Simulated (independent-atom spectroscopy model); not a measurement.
**Ti₃Rh₅: photoelectron survey**

Material: Ti₃Rh₅, density 9.594 g/cm³ (from a cell in the Crystallography Open Database). Simulated survey. Each area is atoms × Dirac-Hartree-Slater cross section × dipole angular factor (unpolarised light) × TPP-2M mean free path, with flat transmission and tabulated elemental binding energies, so there are no chemical shifts. The TPP-2M gap parameter is set to 0, which shortens the paths if the solid is an insulator. Listed are full shells bound by more than 14 eV, with kinetic energy above 150 eV and area above 1 % of the strongest (a doublet is listed only if both partners pass the cuts on binding and kinetic energy, and then whole if its stronger partner passes 1 %); Auger lines and the 2s levels of N, O and F are left out, and shallow levels are bands in real solids.

Input settings:

```yaml
task: "xps"
elements: ["Ti", "Rh"]
counts: [3, 5]
density: 9.594   # g/cm^3
photon_energy: 1253.6   # eV
source_analyser_angle: 54.7   # deg
valence_electrons: 57
tpp_gap_parameter: 0.0   # eV
```

Conditions: photon energy 1253.6 eV, 54.7° between source and analyser.

| binding energy (eV) | assignment | relative intensity |
| --- | --- | --- |
| 32.6 | Ti 3p | 6.8 |
| 47.3 | Rh 4p3/2 | 14.2 |
| 50.5 | Rh 4p1/2 | 7.2 |
| 58.7 | Ti 3s | 3.5 |
| 81.4 | Rh 4s | 6.6 |
| 307.2 | Rh 3d5/2 | 100.0 |
| 311.9 | Rh 3d3/2 | 68.6 |
| 453.8 | Ti 2p3/2 | 32.6 |
| 460.2 | Ti 2p1/2 | 16.7 |
| 496.5 | Rh 3p3/2 | 62.3 |
| 521.3 | Rh 3p1/2 | 30.2 |
| 560.9 | Ti 2s | 16.0 |
| 628.1 | Rh 3s | 19.9 |
